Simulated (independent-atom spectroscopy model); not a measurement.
Computed as the mass-weighted sum of elemental attenuation coefficients from the Elam tables.

Q: What fraction of a narrow beam of 3.05 keV photons passes 0.0017 mm of ThAl₈Cu₄ (density 5.825 g/cm³)?

A: The formula mass is 701.9 g/mol (xraylib weights).

```csv
element,atoms,mass fraction,μ/ρ (cm²/g),product
Th,1,0.3305,691.7,228.6
Al,8,0.3074,753.6,231.7
Cu,4,0.3621,716.5,259.4
```

The sum is μ/ρ = 719.7 cm²/g, so μ = 4192 cm⁻¹ and the transmission is exp(−μt) = 0.490.
